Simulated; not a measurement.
A run. Input:

Input:
```yaml
crystal:
  lattice:
    - [3.8587749021, 0.0, 0.0]
    - [0.0, 3.8587749021, 0.0]
    - [0.0, 0.0, 4.269618037]
  atoms:
    - { symbol: Ti, position: [0.5, 0.5, 0.5831610332] }
    - { symbol: Pb, position: [0.0, 0.0, 0.1234981435] }
    - { symbol: O, position: [0.0, 0.5, 0.4939566812] }
    - { symbol: O, position: [0.5, 0.0, 0.4939566812] }
    - { symbol: O, position: [0.5, 0.5, 0.9956274609] }
kpoints:
  mp_grid: { grid: [6, 6, 6] }
basis: { xc_grid: 2 }
hamiltonian:
  xc: pbesol
  pseudopotentials: { paw: { folder: ./paw }, kind: paw }
scf:
  occupations: { method: fixed }
output:
  optics: { e_range: [0.0, 15.0], de: 0.05, sigma: 0.1, bands: { spectra_wanted_up_to: 12 eV } }
```

Output (shortened):

```
output.optics: the spectra are integrated over the Brillouin zone by k·p interpolation around the k-points, where levels, occupations, output.optics.sigma and …
Pseudopotential: Ti, paw, valence charge 12
Pseudopotential: Pb, paw, valence charge 14
Pseudopotential: O, paw, valence charge 6
Functional definition: PBEsol
Crystal: 5 atoms, lattice volume = 63.575 Å³
Basis set: ecut = 420 eV, 1255 PW (Γ), exchange–correlation on 54×54×60 points (8 copies of the dense FFT grid, shifted against one another)
Bands: 27, of which v1, the nominal top of the filled ones, is band 22 counted from 1 (21 counted from 0)
Symmetry: 8 space group operations
Space group: P4mm (ITA 99), of the structure as read, at distance tolerance 4.0e-5 Å
k-points: 40 of 216 (time reversal used)
SCF iter   1: F=—  HF=-15918.626659 eV  |F-HF|=—  |Δ(HF+E_count)|=         —  Δρ=5.67e-2  dr2=3.37e0  ethr=3.10e-3  ⟨swp⟩=4.5  Hψ=3679  notcnv=0  defer=70
preconditioner: auto → Resta (q_TF=auto, 2.566 Å⁻¹)
SCF iter   2: F=—  HF=-15918.036500 eV  |F-HF|=—  |Δ(HF+E_count)|=   5.90e-1  Δρ=3.57e-2  dr2=9.29e-1  ethr=3.10e-3  ⟨swp⟩=3.0  Hψ=2394  notcnv=0  defer=53
SCF iter   3: F=—  HF=-15917.904386 eV  |F-HF|=—  |Δ(HF+E_count)|=   1.32e-1  Δρ=2.56e-2  dr2=4.16e-1  ethr=2.11e-3  ⟨swp⟩=2.0  Hψ=1826  notcnv=0  defer=52
SCF iter   4: F=—  HF=-15917.832300 eV  |F-HF|=—  |Δ(HF+E_count)|=   7.21e-2  Δρ=6.00e-3  dr2=2.80e-2  ethr=9.46e-4  ⟨swp⟩=2.0  Hψ=1491  notcnv=0  defer=107
SCF iter   5: F=—  HF=-15917.829852 eV  |F-HF|=—  |Δ(HF+E_count)|=   2.45e-3  Δρ=2.96e-3  dr2=4.72e-3  ethr=6.37e-5  ⟨swp⟩=2.2  Hψ=1550  notcnv=0  defer=107
SCF iter   6: F=—  HF=-15917.829596 eV  |F-HF|=—  |Δ(HF+E_count)|=   2.56e-4  Δρ=1.13e-3  dr2=7.83e-4  ethr=1.07e-5  ⟨swp⟩=2.0  Hψ=1833  notcnv=0  defer=117
SCF iter   7: F=—  HF=-15917.829723 eV  |F-HF|=—  |Δ(HF+E_count)|=   1.27e-4  Δρ=2.99e-4  dr2=7.31e-5  ethr=1.78e-6  ⟨swp⟩=2.0  Hψ=1482  notcnv=0  defer=114
SCF iter   8: F=—  HF=-15917.829802 eV  |F-HF|=—  |Δ(HF+E_count)|=   7.93e-5  Δρ=5.83e-5  dr2=2.79e-6  ethr=1.66e-7  ⟨swp⟩=2.0  Hψ=1423  notcnv=0  defer=65
SCF iter  14: F=-15917.829804 eV  HF=-15917.829804 eV  |F-HF|=1.82e-12  |Δ(HF+E_count)|=  7.28e-12  Δρ=9.34e-8  dr2=5.82e-12  ethr=1.00e-12  ⟨swp⟩=9.3  Hψ=3807  notcnv=0
SCF 1 converged in 14 iterations: F = -15917.829804 eV  dr2 = 5.82e-12
NSCF: frozen V_eff on 40 k-points
Optics k sum: 0 of 40 k-points
Optics k sum: 2 of 40 k-points
Optics k sum: 4 of 40 k-points
Optics k sum: 6 of 40 k-points
Optics k sum: 8 of 40 k-points
Optics k sum: 10 of 40 k-points
Optics k sum: 12 of 40 k-points
Optics k sum: 14 of 40 k-points
Optics k sum: 16 of 40 k-points
Optics k sum: 18 of 40 k-points
Optics k sum: 20 of 40 k-points
Optics k sum: 22 of 40 k-points
Optics k sum: 24 of 40 k-points
Optics k sum: 26 of 40 k-points
Optics k sum: 28 of 40 k-points
Optics k sum: 30 of 40 k-points
Optics k sum: 32 of 40 k-points
Optics k sum: 34 of 40 k-points
Optics k sum: 36 of 40 k-points
Optics k sum: 38 of 40 k-points
Optics k sum: 40 of 40 k-points
Optics k sum: 0 of 40 k-points
Optics k sum: 2 of 40 k-points
Optics k sum: 4 of 40 k-points
Optics k sum: 6 of 40 k-points
Optics k sum: 8 of 40 k-points
Optics k sum: 10 of 40 k-points
Optics k sum: 12 of 40 k-points
Optics k sum: 14 of 40 k-points
Optics k sum: 16 of 40 k-points
Optics k sum: 18 of 40 k-points
Optics k sum: 20 of 40 k-points
Optics k sum: 22 of 40 k-points
Optics k sum: 24 of 40 k-points
Optics k sum: 26 of 40 k-points
Optics k sum: 28 of 40 k-points
Optics k sum: 30 of 40 k-points
Optics k sum: 32 of 40 k-points
Optics k sum: 34 of 40 k-points
Optics k sum: 36 of 40 k-points
Optics k sum: 38 of 40 k-points
Optics k sum: 40 of 40 k-points
output.optics: what the bands over the 42 summed would add to eps1, eps2 and the energy-loss function is held between a lower and an upper bound (11 Lanczos …
SCF converged after 14 iterations
Free energy (F): -15917.829804 eV
Harris-Foulkes:  -15917.829804 eV  (|F-HF|=1.82e-12)
Internal energy: -15917.829804 eV  (E = F + TS)
E sigma→0 (E₀):  -15917.829804 eV
Fermi energy:    10.286316 eV
--- Per-component energies (eV) ---
  E_band       = -181.245667
  E_kinetic    = 1075.483050
  E_local      = -2738.440261  (includes V_loc(G=0)·N_el)
  E_nonlocal   = 524.263281
  E_hartree    = 1039.860346
  E_xc         = -534.203855
  E_vxc        = -558.463364  (∫ρ·V_xc dr)
  E_paw        = -11724.782271  (= ΣΔE_a)
  E_vpaw       = -563.811356  (= ΣTr[D̂ρ^β])
  E_aug_tail   = 0.002229  (compensation charges beyond the density's cutoff)
  E_ewald      = -3560.319741
  E_core_change = 0.307418  (= ΣΔE_core)
  E_smearing   =  0.000000  (= −TS)
  E_closure    = 0.000000  (closes the sum)
  Σ components = -15917.829804   (vs F -15917.829804, Δ=0.00e0)
  [band-id]    e_kinetic+e_local+e_nonlocal+2·e_hartree+e_vxc+e_vpaw+e_augmentation_tail = -181.245730   (vs E_band -181.245667, Δ=-6.28e-5)
--- Band table (eV; the first three rows and the last of 40) ---
  k-point 0: bands = ["-46.2236", "-22.7400", "-22.5912", "-22.5912", "-7.8938", "-6.8434", "-6.5581", "-5.2025", "-5.2025", "-5.1556", "-5.0893", "-4.9725", "3.9361", "6.2109", "6.2109", "6.7291", "7.7209", "7.7209", "8.1895", "8.2002", "8.8390", "8.8390", …
  k-point 1: bands = ["-46.2236", "-22.7459", "-22.5910", "-22.5910", "-7.8224", "-6.8263", "-6.5475", "-5.2072", "-5.2072", "-5.1552", "-5.0882", "-4.9944", "3.5568", "6.1962", "6.1962", "7.0094", "7.7054", "7.7054", "8.1467", "8.1602", "8.8697", "8.8697", …
  k-point 2: bands = ["-46.2234", "-22.7576", "-22.5905", "-22.5905", "-7.6704", "-6.7908", "-6.5325", "-5.2165", "-5.2165", "-5.1545", "-5.0865", "-5.0395", "3.0040", "6.1577", "6.1577", "6.7151", "7.7030", "7.7030", "8.1034", "8.9166", "8.9166", "8.9442", …
  k-point 39: bands = ["-46.2205", "-22.7547", "-22.6617", "-22.6617", "-6.7837", "-6.7837", "-6.5617", "-5.1378", "-5.1128", "-4.8743", "-4.7766", "-4.7766", "3.0942", "5.0162", "5.0162", "5.2170", "5.9618", "6.1164", "6.3840", "9.3333", "9.3333", "9.6879", …
```

Cost: around 90 core-seconds (rough) on shared cores.

The PBEsol relaxation kept the symmetry of its start; of distortions, only those at the zone centre were tested. The run is not spin-polarised. Spin–orbit coupling is left out wherever it is not named.

Potentials: the earlier of the program's two PAW sets. The files were generated under PBE; for other functionals the program regenerates the frozen cores, and for LDA and PBEsol the local potential too.

The program is a plane-wave DFT code.
